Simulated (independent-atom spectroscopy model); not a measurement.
**Data sheet for Ce₃Ni₂B₂N₃ from an independent-atom model**

Density 7.676 g/cm³ (from a cell in the Crystallography Open Database); formula mass 601 g/mol; mass fractions Ce 69.9 %, Ni 19.5 %, B 3.6 %, N 7.0 %.

**Ion backscattering.** Simulated ion backscattering from a thin film (Rutherford cross sections with L'Ecuyer screening, mean atomic weights, no energy loss or resonances); ideal resolution, and atoms about as light as the ion give no peak.

Conditions: 2.3 MeV ⁴He ions, scattering angle 150°.

```tsv
energy (keV)	assignment	relative intensity	kinematic factor	cross section (b/sr)
537	B	0.39	0.2334	0.0217
767	N	1.3	0.3333	0.0475
1782	Ni	15.5	0.7750	0.872
2067	Ce	100.0	0.8988	3.74
```

**Neutron scattering length density.** Computed from tabulated neutron scattering lengths and cross sections; absorption goes as the wavelength, and magnetic scattering is left out.

Wavelength 0.5 Å.

```
Scattering length density                                : 5.67 × 10⁻⁶ Å⁻²
Critical q                                               : 0.0169 Å⁻¹
Absorption coefficient                                   : 3.31 cm⁻¹
Incoherent coefficient                                   : 0.118 cm⁻¹
N × coherent cross section (no crystal structure)        : 0.581 cm⁻¹
1/e length, absorption and incoherent                    : 2.91 mm
X-ray scattering length density at Cu Kα (rₑNΣf₁, Henke) : 54.1 × 10⁻⁶ Å⁻²
```
